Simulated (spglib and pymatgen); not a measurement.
MoSe₂ in P-3m1

Space group P-3m1 (No. 164); a = 3.321 Å, b = 3.321 Å, c = 22.894 Å, α = 90.00°, β = 90.00°, γ = 120.00°

| atom | site | symmetry | x | y | z |
|---|---|---|---|---|---|
| Mo | 2d | 3m. | 0.6667 | 0.3333 | 0.1480 |
| Se | 2d | 3m. | 0.3333 | 0.6667 | 0.2202 |
| Se | 2d | 3m. | 0.3333 | 0.6667 | 0.0758 |

Q: Decompose the zone-centre vibrations into irreducible representations and say which are IR or Raman active.

A: Point group -3m, 6 atoms in the primitive cell, 18 modes. Γ = 3A1g + 3Eg + 3A2u + 3Eu. Acoustic: A2u + Eu. IR active: 2A2u + 2Eu. Raman active: 3A1g + 3Eg. Silent: none. (Labels as in phonopy's character tables, standard setting.)

Coordinates from mp-1023940 of the Materials Project (computed, not measured). Analysis: spglib and pymatgen, 0.01 Å.
